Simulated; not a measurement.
The relaxed structure here is a generated cell of Si: the first start was made by placing the elements on the sites of a structure type, and the end was not matched to a known phase here, so it may be hypothetical. Known forms of Si include space group No. 227.

The end point of a relaxation of Si. Space group Pm-3m (No. 221), simple cubic type. These are PBE (plane waves to 420 eV, PAW, scalar-relativistic) values and carry that method's errors.

```xyz
1
Lattice="2.5336 0.0000 0.0000 0.0000 2.5336 0.0000 0.0000 0.0000 2.5336" Properties=species:S:1:pos:R:3 pbc="T T T"
Si     0.0000     0.0000     0.0000
```

```yaml
volume_per_atom: 16.26 Å³
band_gap: zero (metallic)
Density of states at the Fermi level: about 0.50 states/eV/atom (0.05 eV Fermi–Dirac broadening, 18×18×18 k-mesh)
shortest_distances: Si–Si 2.53 Å
k-mesh: 18×18×18
```

No spin polarisation in the result.

The run could not lose the symmetry of its start: the end is stationary, and may be a saddle point rather than a minimum.
